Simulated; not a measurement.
Be2Si:
```yaml
crystal:
  lattice:
    - [2.39331, 0.00000, 0.00000]
    - [-1.19666, 2.07267, 0.00000]
    - [0.00000, 0.00000, 34.00000]
  atoms:
    - { symbol: Be, position: [0.66667, 0.33333, 0.44123] }
    - { symbol: Si, position: [0.00000, 0.00000, 0.50000] }
    - { symbol: Be, position: [0.33333, 0.66667, 0.55877] }
```
The layer is periodic in x and y and isolated along z.

Relaxed with r²SCAN+D4. Special points in fractions of this cell's reciprocal vectors: Γ (0.000, 0.000, 0.000); M (0.500, 0.000, 0.000); K (0.333, 0.333, 0.000).

Q: List the band energies nearest the Fermi level at these points for the unnamed program at the r²SCAN+D4 level (PAW).

A: In eV from the Fermi level; about four levels below and three above (degenerate sets whole), none deeper than 8.9 eV; … stands for higher levels left out; points with the same levels are listed once.

```json
[
 {"k": "Γ", "below": "-5.67 -3.29", "above": "1.09 4.42 …"},
 {"k": "M", "below": "-7.87 -6.76 -3.25 -1.58", "above": "1.84 3.00 …"},
 {"k": "K", "below": "-5.14 -5.14 -3.34 -0.95", "above": "0.71 0.71 …"}
]
```

Space group P-3m1 (1T M2X-type). The layer was typed in or built on a layer type; whether it exists free-standing was not checked. Symmetry was held in the r²SCAN+D4 relaxation; whether a distortion lowers the energy is not shown.

Potentials: the later of the program's two PAW sets.
